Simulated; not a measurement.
NiBi$_{3}$:
```
CELL_PARAMETERS angstrom
      4.64923     0.00000     0.00000
      0.00000     4.64923     0.00000
      0.00000     0.00000     4.64923
ATOMIC_POSITIONS crystal
  Bi 0.00000 0.50000 0.50000
  Bi 0.50000 0.50000 0.00000
  Bi 0.50000 0.00000 0.50000
  Ni 0.00000 0.00000 0.00000
```

This is the PBEsol-relaxed structure.

Problem. All from the unnamed program at the PBEsol level (PAW), unless another level is named. Give the Debye temperature from the elastic constants.

Solution. 122 K.

Problem. Next, the highest zone-centre frequency?

Solution. 105 cm⁻¹.

Space group Pm-3m (Cu3Au type). A made-up cell: these elements were put on the sites of a structure type; neither database checked (COD, Materials Project) lists it. Its standing as an ambient phase is unchecked. Symmetry was held in the PBEsol relaxation. At this level the phase is dynamically unstable (imaginary phonons). The workflow began spin-polarised and lost its moments. As this level gives no gap, shear constants depend on the k-mesh and smearing (Fermi–Dirac, 0.1 eV here). As this level gives no gap, phonon frequencies hold no LO–TO term and depend on the k-mesh and smearing (Fermi–Dirac, 0.1 eV here). Spin–orbit coupling is left out wherever it is not named.

Potentials: the earlier of the program's two PAW sets. The files were generated under PBE; for other functionals the program regenerates the frozen cores, and for LDA and PBEsol the local potential too.
